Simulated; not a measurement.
SiRu in space group P2_13 (No. 198; Ru on 4a, Si on 4a) at seven volumes, DFT-r²SCAN with PAW potentials, shape and atoms relaxed at each. One row is withheld.

```json
[
 {"V (Å³/atom)": "11.845", "P (GPa)": "27.04"},
 {"V (Å³/atom)": "12.236", "P (GPa)": "16.33"},
 {"V (Å³/atom)": "12.626", "P (GPa)": "7.38"},
 {"V (Å³/atom)": "13.017", "P (GPa)": "0.00"},
 {"V (Å³/atom)": "13.407", "P (GPa)": "?"},
 {"V (Å³/atom)": "13.798", "P (GPa)": "-11.01"},
 {"V (Å³/atom)": "14.189", "P (GPa)": "-15.09"}
]
```

Task: Fit the shown pressures and predict the withheld one.

Result: P = (3/2)B₀(x^(7/2) − x^(5/2))[1 + (3/4)(B′ − 4)(x − 1)] with x = (V₀/V)^(2/3). Least squares on the six rows gives V₀ = 13.019 Å³/atom, B₀ = 222 GPa, B′ = 5.42. At V = 13.407, x = 0.9806 and P = -6.02 GPa. The run itself gave -6.01 GPa.

Symmetry was held in the r²SCAN relaxation. No spin polarisation was allowed.

Potentials: the later of the program's two PAW sets.
